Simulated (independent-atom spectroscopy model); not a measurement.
## X-ray reflectivity of WS₂ / WSe₂ / Si

Model calculation of the specular X-ray reflectivity by Parratt recursion with Névot-Croce roughness and Henke factors; no beam divergence or background; θ is the grazing angle of incidence, not 2θ. Photon energy 8047.8 eV; layers from the top.

| layer | density (g/cm³) | thickness (nm) | roughness of its top (nm) |
| --- | --- | --- | --- |
| WS₂ | 7.02 | 13.8 | 0.36 |
| WSe₂ | 8.17 | 20.9 | 0.18 |
| Si | 2.33 | substrate | 0.87 |

(θ (°), log₁₀ R): (0.080, -0.01), (0.110, -0.02), (0.140, -0.03), (0.170, -0.03), (0.200, -0.04), (0.230, -0.05), (0.260, -0.07), (0.290, -0.09), (0.320, -0.13), (0.350, -0.25), (0.380, -1.19), (0.410, -0.86), (0.440, -1.53), (0.470, -1.10), (0.500, -1.36), (0.530, -2.21), (0.560, -1.69), (0.590, -1.86), (0.620, -2.75), (0.650, -2.08), (0.680, -1.94), (0.710, -2.34), (0.740, -2.69), (0.770, -2.30), (0.800, -2.36), (0.830, -2.96), (0.860, -3.13), (0.890, -2.68), (0.920, -2.78), (0.950, -3.26), (0.980, -3.05), (1.010, -2.80), (1.040, -2.92), (1.070, -3.38), (1.100, -3.44), (1.130, -3.22), (1.160, -3.37), (1.190, -3.83), (1.220, -3.64), (1.250, -3.37), (1.280, -3.43), (1.310, -3.69), (1.340, -3.70), (1.370, -3.58), (1.400, -3.68), (1.430, -4.02), (1.460, -4.17), (1.490, -3.97), (1.520, -3.98), (1.550, -4.13), (1.580, -4.10), (1.610, -3.96), (1.640, -3.97), (1.670, -4.14), (1.700, -4.31), (1.730, -4.33), (1.760, -4.38), (1.790, -4.56), (1.820, -4.64), (1.850, -4.50)

The reflectivity stays below one half from 0.38° on. Away from its ends the grid shows 13 minima deeper than 0.02 in log₁₀ R, and log₁₀ R is -4.5 at 1.85°.
